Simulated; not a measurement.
ZnF₂ (rutile, P4_2/mnm) under volume change, DFT-HSE06 with PAW potentials, shape and atoms relaxed at each volume.

| V (Å³/atom) | E − E(relaxed) (meV/atom) | P (GPa) |
|---|---|---|
| 10.710 | 38.3 | 12.73 |
| 11.063 | 15.9 | 7.72 |
| 11.416 | … | … |
| 11.769 | 0.0 | 0.00 |
| 12.122 | 3.2 | -2.85 |
| 12.475 | 12.1 | -5.06 |
| 12.828 | … | … |

**Question.** Fill in the missing entries.

**Answer.** 
- 11.416, E − E(relaxed) (meV/atom): 3.7
- 11.416, P (GPa): 3.52
- 12.828, E − E(relaxed) (meV/atom): 25.1
- 12.828, P (GPa): -6.62

**Question.** What does a third-order Birch–Murnaghan fit give for V₀, B₀ and B′?

**Answer.** V₀ = 11.77 Å³/atom, B₀ = 102 GPa, B′ = 6.1.

The HSE06 relaxation kept the symmetry of its start.

Potentials: the later of the program's two PAW sets.
